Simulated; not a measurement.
# AcP, relaxed from a CuPt-type start to space group Fm-3m (read at 0.02 Å)

Level of theory: DFT, PBEsol, scalar-relativistic, no spin polarisation; plane waves to 600 eV with PAW datasets, Γ-centred 8×8×8 mesh, 0.05 eV Gaussian smearing. The datasets are the program's generated set soft_2.

```cif
data_structure
_symmetry_space_group_name_H-M 'P 1'
_symmetry_Int_Tables_number 1
_cell_length_a 4.3984
_cell_length_b 4.3984
_cell_length_c 4.3984
_cell_angle_alpha 60.055
_cell_angle_beta 60.055
_cell_angle_gamma 60.055
_cell_volume 60.25
loop_
_atom_site_label
_atom_site_type_symbol
_atom_site_fract_x
_atom_site_fract_y
_atom_site_fract_z
_atom_site_occupancy
Ac1 Ac 0.50000 0.50000 0.50000 1
P1 P 0.00000 0.00000 0.00000 1
```

This is a trial structure made by placing the elements on a prototype's sites, so it needn't be the stable form.

The cell is relaxed to zero pressure at this level.

Path: Γ–T–H2 | H0–L–Γ–S0 | S2–F–Γ, with Γ = (0.000, 0.000, 0.000), T = (0.500, 0.500, 0.500), H2 = (0.750, 0.250, 0.500), H0 = (0.500, -0.250, 0.250), L = (0.500, 0.000, 0.000), S0 = (0.375, -0.375, 0.000), S2 = (0.625, 0.000, 0.375), F = (0.500, 0.000, 0.500) in reciprocal vectors of the calculation's cell.

**Question.** Is it a metal or an insulator, and if it has a gap, where are the band edges on this path?

**Answer.** A semimetal or zero-gap crystal: the filled and empty bands only touch or barely overlap.

Levels between -6 and 6 eV from the Fermi level at the path's named points:
| point | below E_F (eV) | above E_F (eV) |
| --- | --- | --- |
| Γ |  | 0.02 0.02 0.03 1.95 1.95 1.97 2.99 3.07 3.07 4.35 |
| T | -3.23 -1.62 -1.62 | 3.44 4.93 4.93 4.97 5.17 5.17 |
| H2 and H0 | -1.78 -0.74 -0.73 | 2.64 2.65 4.82 5.45 5.94 5.94 |
| L | -3.23 -1.61 -1.61 | 3.44 4.93 4.93 4.97 5.15 5.17 |
| S0 and S2 | -1.62 -0.83 -0.70 | 1.43 4.44 4.77 5.19 5.77 |
| F | -0.55 -0.05 -0.05 -0.05 | 4.48 4.80 5.59 5.79 |

Formal charges Ac³⁺, P³⁻ balance and leave closed shells on every ion, yet the run finds no gap: the anions' valence bands overlap the cations' empty bands by 0.1 eV on the mesh. Semilocal functionals make gaps too small, by up to about 1 eV in such compounds, so the real crystal may have a narrow gap or be a semimetal.

For elements this heavy, spin–orbit coupling would shift levels and gaps; it isn't included here.

The PBEsol single point behind this (2 atoms in its input) needed 7.5 s on 4 threads (processor not recorded). The program was a development build.
